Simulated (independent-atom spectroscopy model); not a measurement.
# X-ray reflectivity of ZnSe / V / SiO₂ / Pd / GaN

Simulated: specular X-ray reflectivity by Parratt recursion with Névot-Croce roughness and Henke factors; no beam divergence or background; θ is the grazing angle of incidence, not 2θ. Photon energy 6930.3 eV; layers from the top.

```
layer  density (g/cm³)  thickness (nm)  roughness of its top (nm)
 ZnSe             5.21            8.82                        0.9
    V             5.89            2.71                       0.53
 SiO₂             1.88            10.1                       0.24
   Pd            11.73              20                       0.13
  GaN             6.15       substrate                       0.33
```

(θ (°), log₁₀ R): (0.080, -0.01), (0.110, -0.01), (0.140, -0.02), (0.170, -0.02), (0.200, -0.03), (0.230, -0.03), (0.260, -0.05), (0.290, -0.07), (0.320, -0.17), (0.350, -1.06), (0.380, -0.11), (0.410, -0.10), (0.440, -0.16), (0.470, -0.29), (0.500, -0.53), (0.530, -0.62), (0.560, -0.74), (0.590, -1.13), (0.620, -1.35), (0.650, -1.50), (0.680, -1.42), (0.710, -1.36), (0.740, -1.45), (0.770, -1.42), (0.800, -1.33), (0.830, -1.42), (0.860, -1.75), (0.890, -2.29), (0.920, -2.82), (0.950, -2.80), (0.980, -2.42), (1.010, -2.26), (1.040, -2.36), (1.070, -2.64), (1.100, -2.73), (1.130, -2.70), (1.160, -2.76), (1.190, -2.62), (1.220, -2.36), (1.250, -2.25), (1.280, -2.33), (1.310, -2.57), (1.340, -2.94), (1.370, -3.34), (1.400, -3.39), (1.430, -3.13), (1.460, -2.96), (1.490, -2.98), (1.520, -3.15), (1.550, -3.34)

The reflectivity stays below one half from 0.5° on. Away from its ends the grid shows 7 minima deeper than 0.02 in log₁₀ R, and log₁₀ R is -3.3 at 1.55°.
